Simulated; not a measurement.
Sr (β-Sn type, space group No. 141) at seven volumes, the unnamed program at the LDA level (PAW), shape and atoms relaxed at each. One row is withheld.

```json
[
 {"V (Å³/atom)": "42.699", "P (GPa)": "1.22"},
 {"V (Å³/atom)": "44.107", "P (GPa)": "0.75"},
 {"V (Å³/atom)": "45.515", "P (GPa)": "0.34"},
 {"V (Å³/atom)": "46.922", "P (GPa)": "0.00"},
 {"V (Å³/atom)": "48.330", "P (GPa)": "-0.29"},
 {"V (Å³/atom)": "49.738", "P (GPa)": "-0.54"},
 {"V (Å³/atom)": "51.146", "P (GPa)": "?"}
]
```

Fit the shown pressures and predict the withheld one.

Third-order Birch–Murnaghan: P = (3/2)B₀(x^(7/2) − x^(5/2))[1 + (3/4)(B′ − 4)(x − 1)] with x = (V₀/V)^(2/3). Least squares on the six rows gives V₀ = 46.924 Å³/atom, B₀ = 10.52 GPa, B′ = 4.37. At V = 51.146, x = 0.9442 and P = -0.75 GPa. The run itself gave -0.75 GPa.

Space group I4_1/amd (β-Sn type). The first step of the workflow began from a Materials Project structure, measured or hypothetical; the Crystallography Open Database copy checked does not list it. It is not the phase usual at ambient conditions (space group No. 225). The LDA relaxation kept the symmetry of its start; phonons show weakly imaginary modes.

Potentials: the earlier of the program's two PAW sets. The files were generated under PBE; for other functionals the program regenerates the frozen cores, and for LDA and PBEsol the local potential too.
